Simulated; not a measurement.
K₂O (anti-fluorite, space group No. 225) at seven volumes, plane-wave PAW PBEsol, scaled uniformly. One row is withheld.

```
V (Å³/atom)  P (GPa)  gap on the k-mesh (eV)
-----------  -------  ----------------------
19.284          3.59                    2.20
19.919          2.19                    2.08
20.555          1.00                    1.97
21.191         -0.01                    1.87
21.827             ?                       ?
22.462         -1.58                    1.68
23.098         -2.19                    1.59
```

Problem. Fit the shown pressures and predict the withheld one.

Solution. P = (3/2)B₀(x^(7/2) − x^(5/2))[1 + (3/4)(B′ − 4)(x − 1)] with x = (V₀/V)^(2/3). Least squares on the six rows gives V₀ = 21.186 Å³/atom, B₀ = 30.8 GPa, B′ = 4.53. At V = 21.827, x = 0.9803 and P = -0.86 GPa. The run itself gave -0.86 GPa.

Problem. Do the same for the gap.

Solution. A parabola in y = ln(V/V₀) gives E_g = 1.87 + (-3.4)y + (2)y² eV; at y = 0.0298 that is 1.77 eV. The run gave 1.77 eV.

Space group Fm-3m (anti-fluorite). Symmetry was held in the PBEsol relaxation; of distortions, only those at the zone centre were tested.

Potentials: the later of the program's two PAW sets.
